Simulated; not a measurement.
TaC:
```yaml
crystal:
  lattice:
    - [0.00000, 2.23093, 2.23093]
    - [2.23093, 0.00000, 2.23093]
    - [2.23093, 2.23093, 0.00000]
  atoms:
    - { symbol: C, position: [0.00000, 0.00000, 0.00000] }
    - { symbol: Ta, position: [0.50000, 0.50000, 0.50000] }
```

Relaxed with r²SCAN. Special points in fractions of this cell's reciprocal vectors: Γ (0.000, 0.000, 0.000); X (0.500, 0.000, 0.500); U (0.625, 0.250, 0.625); K (0.375, 0.375, 0.750); L (0.500, 0.500, 0.500); W (0.500, 0.250, 0.750).

List the band energies nearest the Fermi level at these points for plane-wave PAW r²SCAN.

In eV from the Fermi level; about four levels below and three above (degenerate sets whole), none deeper than 8.9 eV; … stands for higher levels left out; points with the same levels are listed once.

```tsv
k	below	above
Γ	-1.32 -1.32 -1.32 -0.60 -0.60 -0.60	…
X	-4.96 -4.59 -1.97 -1.97	2.65 4.23 4.23
U	-6.15 -5.20 -4.09 -0.58	3.28 4.15 6.44
L	-5.77 -5.77	2.84 2.84 3.92
W	-5.57 -5.25 -5.25	1.70 1.70 4.24
```

Space group Fm-3m (rock salt). The cell was relaxed with r²SCAN under the symmetry of its start; of distortions, only those at the zone centre were tested. The run is not spin-polarised. Spin–orbit coupling is left out wherever it is not named.

Potentials: the later of the program's two PAW sets.
